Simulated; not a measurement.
Input file for the program:

Input:
```yaml
crystal:
  lattice:
    - [0.0, 3.2104809113, 3.2104809113]
    - [3.2104809113, 0.0, 3.2104809113]
    - [3.2104809113, 3.2104809113, 0.0]
  atoms:
    - { symbol: Ge, position: [0.0, 0.0, 0.0] }
    - { symbol: Mg, position: [0.25, 0.25, 0.25] }
    - { symbol: Mg, position: [0.75, 0.75, 0.75] }
kpoints:
  mp_grid: { grid: [8, 8, 8] }
  band_path:
    path:
      - [[0.0, 0.0, 0.0], [0.5, 0.0, 0.5], [0.625, 0.25, 0.625]]  # Γ-X-U
      - [[0.375, 0.375, 0.75], [0.0, 0.0, 0.0], [0.5, 0.5, 0.5], [0.5, 0.25, 0.75], [0.5, 0.0, 0.5]]  # K-Γ-L-W-X
      - [VBM, CBM]
    npoints: 18
basis: { xc_grid: 2 }
hamiltonian:
  xc: pbe
  pseudopotentials: { kind: paw }
scf:
  n_extra_bands: 8
  convergence: { dr2_threshold: 0.0000000001 }
  occupations: { method: fixed }
checkpoint: { write: static.run }
output:
  forces: true
  stress: true
  eigenvalues: true
  cutoff_correction: 700 eV
  dos:
    e_range: [-15.0, 12.0]
    de: 0.05
    nscf_kmesh: { grid: [11, 11, 11] }
    projected: { site_lists: { cell: [Ge, Mg] } }
```

Output (shortened):

```
Pseudopotential: Ge, paw, valence charge 14
Pseudopotential: Mg, paw, valence charge 10
Functional definition: PBE
Crystal: 3 atoms, lattice volume = 66.182 Å³
Basis set: ecut = 420 eV, 1291 PW (Γ), exchange–correlation on 64×64×64 points (8 copies of the dense FFT grid, shifted against one another)
Bands: 25, of which v1, the nominal top of the filled ones, is band 17 counted from 1 (16 counted from 0)
Symmetry: 48 space group operations
Space group: Fm-3m (ITA 225), of the structure as read, at distance tolerance 4.0e-5 Å
k-points: 29 of 512
SCF iter   1: F=—  HF=-8143.421379 eV  |F-HF|=—  |Δ(HF+E_count)|=         —  Δρ=4.42e-3  dr2=3.43e-2  ethr=1.77e-3  ⟨swp⟩=4.9  Hψ=2714  notcnv=0  defer=166
preconditioner: auto → none
SCF iter   2: F=—  HF=-8143.411587 eV  |F-HF|=—  |Δ(HF+E_count)|=   9.79e-3  Δρ=1.33e-3  dr2=1.28e-3  ethr=1.01e-4  ⟨swp⟩=2.0  Hψ=1091  notcnv=0  defer=166
SCF iter   3: F=—  HF=-8143.411619 eV  |F-HF|=—  |Δ(HF+E_count)|=   3.17e-5  Δρ=7.36e-4  dr2=3.09e-4  ethr=3.77e-6  ⟨swp⟩=2.0  Hψ=974  notcnv=0  defer=168
SCF iter   4: F=—  HF=-8143.411695 eV  |F-HF|=—  |Δ(HF+E_count)|=   7.63e-5  Δρ=1.74e-4  dr2=2.27e-5  ethr=9.08e-7  ⟨swp⟩=2.0  Hψ=967  notcnv=0  defer=160
SCF iter   5: F=—  HF=-8143.411698 eV  |F-HF|=—  |Δ(HF+E_count)|=   2.71e-6  Δρ=1.86e-5  dr2=1.53e-7  ethr=6.69e-8  ⟨swp⟩=2.0  Hψ=910  notcnv=0  defer=78
SCF iter   6: F=—  HF=-8143.411698 eV  |F-HF|=—  |Δ(HF+E_count)|=   2.31e-7  Δρ=4.15e-6  dr2=8.57e-9  ethr=4.50e-10  ⟨swp⟩=2.0  Hψ=910  notcnv=0  defer=76
SCF iter   7: F=-8143.411698 eV  HF=-8143.411698 eV  |F-HF|=8.19e-12  |Δ(HF+E_count)|=   2.07e-8  Δρ=3.72e-7  dr2=4.05e-11  ethr=1.00e-12  ⟨swp⟩=9.3  Hψ=4300  notcnv=0
SCF 1 converged in 7 iterations: F = -8143.411698 eV  dr2 = 4.05e-11
NSCF: frozen V_eff on 16 k-points
NSCF: frozen V_eff on 16 k-points
NSCF: frozen V_eff on 16 k-points
NSCF: frozen V_eff on 13 k-points
NSCF: frozen V_eff on 5 k-points
NSCF: frozen V_eff on 11 k-points
NSCF: frozen V_eff on 9 k-points
NSCF: frozen V_eff on 5 k-points
NSCF: frozen V_eff on 11 k-points
NSCF: frozen V_eff on 6 k-points
NSCF: frozen V_eff on 4 k-points
NSCF: frozen V_eff on 2 k-points
NSCF: frozen V_eff on 5 k-points
NSCF: frozen V_eff on 2 k-points
NSCF: frozen V_eff on 6 k-points
NSCF: frozen V_eff on 4 k-points
NSCF: frozen V_eff on 2 k-points
NSCF: frozen V_eff on 6 k-points
NSCF: frozen V_eff on 4 k-points
NSCF: frozen V_eff on 2 k-points
NSCF: frozen V_eff on 5 k-points
NSCF: frozen V_eff on 2 k-points
NSCF: frozen V_eff on 5 k-points
NSCF: frozen V_eff on 2 k-points
NSCF: frozen V_eff on 4 k-points
NSCF: frozen V_eff on 3 k-points
NSCF: frozen V_eff on 5 k-points
NSCF: frozen V_eff on 129 k-points
NSCF: frozen V_eff on 56 k-points
SCF converged after 7 iterations
Free energy (F): -8143.411698 eV
Harris-Foulkes:  -8143.411698 eV  (|F-HF|=8.19e-12)
Internal energy: -8143.411698 eV  (E = F + TS)
E sigma→0 (E₀):  -8143.411698 eV
Estimated correction to a cutoff of 700 eV: -0.001582 eV
Fermi energy:    6.739172 eV
--- Per-component energies (eV) ---
  E_band       = -858.020813
  E_kinetic    = 262.858957
  E_local      = -5765.570398  (includes V_loc(G=0)·N_el)
  E_nonlocal   = 609.210193
  E_hartree    = 2272.412346
  E_xc         = -133.579139
  E_vxc        = -139.524572  (∫ρ·V_xc dr)
  E_paw        = -2604.964746  (= ΣΔE_a)
  E_vpaw       = -369.820305  (= ΣTr[D̂ρ^β])
  E_aug_tail   = 0.000272  (compensation charges beyond the density's cutoff)
  E_ewald      = -2783.779183
  E_smearing   =  0.000000  (= −TS)
  E_closure    = 0.000000  (closes the sum)
  Σ components = -8143.411698   (vs F -8143.411698, Δ=0.00e0)
  [band-id]    e_kinetic+e_local+e_nonlocal+2·e_hartree+e_vxc+e_vpaw+e_augmentation_tail = -858.021161   (vs E_band -858.020813, Δ=-3.48e-4)
--- Forces (eV/Å), atoms counted from 1 ---
  atom   1  Ge     0.00000000     0.00000000     0.00000000
  atom   2  Mg     0.00000000     0.00000000     0.00000000
  atom   3  Mg     0.00000000     0.00000000     0.00000000
  max |Σ_I F_I| component: 2.78e-17 eV/Å
--- Stress (GPa, compression-positive) ---
       -0.002095       0.000000       0.000000
        0.000000      -0.002095       0.000000
        0.000000       0.000000      -0.002095
  P = ⅓ Tr σ = -0.0021 GPa (-0.021 kbar)
--- Band table (eV; the first three rows and the last of 29) ---
  k-point 0: bands = ["-69.3836", "-69.3810", "-36.1425", "-36.1425", "-36.1425", "-36.1298", "-36.1298", "-36.1298", "-16.9266", "-16.9266", "-16.9266", "-16.9101", "-16.9101", "-2.9303", "6.7392", "6.7392", "6.7392", "7.6875", "9.5280", "9.5280", "9.5280", …
  k-point 1: bands = ["-69.3835", "-69.3811", "-36.1421", "-36.1421", "-36.1421", "-36.1303", "-36.1302", "-36.1302", "-16.9266", "-16.9265", "-16.9265", "-16.9101", "-16.9101", "-2.8029", "5.3947", "6.5839", "6.5839", "8.3132", "9.8010", "9.8010", "9.9702", …
  k-point 2: bands = ["-69.3832", "-69.3814", "-36.1408", "-36.1407", "-36.1407", "-36.1318", "-36.1317", "-36.1317", "-16.9266", "-16.9261", "-16.9261", "-16.9100", "-16.9100", "-2.4473", "3.7643", "6.2999", "6.2999", "8.0757", "9.9639", "9.9639", "11.4347", …
  k-point 28: bands = ["-69.3823", "-69.3823", "-36.1450", "-36.1448", "-36.1363", "-36.1363", "-36.1279", "-36.1278", "-16.9263", "-16.9263", "-16.9247", "-16.9103", "-16.9095", "-1.2465", "3.1037", "3.1037", "4.0830", "9.5046", "10.4165", "10.4583", …
```

Cost: very roughly 28 core-seconds on shared cores.

The PBE relaxation kept the symmetry of its start; of distortions, only those at the zone centre were tested. Spin–orbit coupling is left out wherever it is not named.

Potentials: the later of the program's two PAW sets.

The program is a plane-wave DFT code.
